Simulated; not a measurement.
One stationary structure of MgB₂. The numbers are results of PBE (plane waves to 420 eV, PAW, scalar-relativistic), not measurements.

```
CELL_PARAMETERS angstrom
      3.07432     0.00000     0.00000
     -1.53716     2.66244     0.00000
      0.00000     0.00000     3.52754
ATOMIC_POSITIONS crystal
  Mg 0.00000 0.00000 0.00000
  B  0.66667 0.33333 0.50000
  B  0.33333 0.66667 0.50000
```

Find the space group and the Wyckoff positions (tolerance 0.01 Å).

Space group P6/mmm (No. 191); a = 3.074 Å, b = 3.074 Å, c = 3.528 Å, α = 90.00°, β = 90.00°, γ = 120.00°

```tsv
atom	site	symmetry	x	y	z
Mg	1a	6/mmm	0.0000	0.0000	0.0000
B	2d	-6m2	0.3333	0.6667	0.5000
```

This is the AFLOW prototype AB2_hP3_191_a_d (C32, as in AlB2).

Give the shortest distances between elements (the closest pairs, up to four, under 3.6 Å).

B–B 1.77 Å; B–Mg 2.50 Å; Mg–Mg 3.07 Å.

| Property | Result |
|---|---|
| Volume per atom | 9.62 Å³ |
| Band gap | no gap (metallic) |
| Density of states at the Fermi level | about 0.23 states/eV/atom (0.05 eV Fermi–Dirac broadening, 17×17×13 k-mesh) |

No spin polarisation in the result.

The run could not lose the symmetry of its start.

The first start was generated by placing the elements on the sites of a structure type. A measured structure of MgB2 has the same space group, P6/mmm (No. 191); the sites were not compared with it.
